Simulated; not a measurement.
LaI:
```
CELL_PARAMETERS angstrom
      3.97472     0.00000     0.00000
     -1.98736     3.44221     0.00000
      0.00000     0.00000     9.79791
ATOMIC_POSITIONS crystal
  La 0.00000 0.00000 0.50000
  La 0.00000 0.00000 0.00000
  I  0.66667 0.33333 0.75000
  I  0.33333 0.66667 0.25000
```

This is the r²SCAN-relaxed structure.

Task: All from the unnamed program at the r²SCAN level (PAW), unless another level is named. Predict the electronic character.

Result: metallic (no gap).

Task: Predict the density of states at the Fermi level.

Result: 0.39 states/eV per atom (mean over ±0.08 eV).

Task: And the formation energy from the elements (no fitted shifts)?

Result: -1.26 eV/atom.

Space group P6_3/mmc (NiAs type). The workflow started from a Materials Project entry (that database holds measured and hypothetical structures alike); the Crystallography Open Database files this formula in space group No. 194, but the cells were not matched. Whether it is the stable phase at ambient conditions was not checked. The r²SCAN relaxation kept the symmetry of its start; whether a distortion lowers the energy is not shown. The references are the lowest solids computed at this level, not always the standard phases. Spin–orbit coupling is left out wherever it is not named.

Potentials: the later of the program's two PAW sets.
